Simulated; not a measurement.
A starting guess for Mg:

```xyz
7
Lattice="5.7378 0.0000 0.0000 -2.8689 4.9691 0.0000 0.0000 0.0000 5.6959" Properties=species:S:1:pos:R:3 pbc="T T T"
Mg     0.0000     0.0000     1.4828
Mg     0.0000     0.0000     4.2131
Mg     0.0000     3.3127     2.8479
Mg     2.8689     1.6564     2.8479
Mg    -1.4345     2.4845     0.0000
Mg     2.8689     0.0000     0.0000
Mg     1.4345     2.4845     0.0000
```

Task: What pressure and largest force component does r²SCAN in a plane-wave PAW code find here?

Result: 0.2 GPa and 0.38 eV/Å.

Task: Cell and atoms are relaxed under the start's symmetry. What changes?

Result: The volume grows by 0.5 % and the energy changes by -2 meV/atom; space group P6/mmm. Structure at the end of this first relaxation, on a coarse k-mesh:
```xyz
7
Lattice="5.7562 0.0000 0.0000 -2.8781 4.9850 0.0000 0.0000 0.0000 5.6868" Properties=species:S:1:pos:R:3 pbc="T T T"
Mg     0.0000     0.0000     1.4443
Mg     0.0000     0.0000     4.2425
Mg     0.0000     3.3234     2.8434
Mg     2.8781     1.6617     2.8434
Mg    -1.4391     2.4925     0.0000
Mg     2.8781     0.0000     0.0000
Mg     1.4391     2.4925     0.0000
```

The start of the workflow was typed in or built on a structure type; the Crystallography Open Database copy checked does not list it. It is not the phase usual at ambient conditions (space group No. 194). The cell was relaxed with r²SCAN under the symmetry of its start; whether a distortion lowers the energy is not shown.

Potentials: the later of the program's two PAW sets.
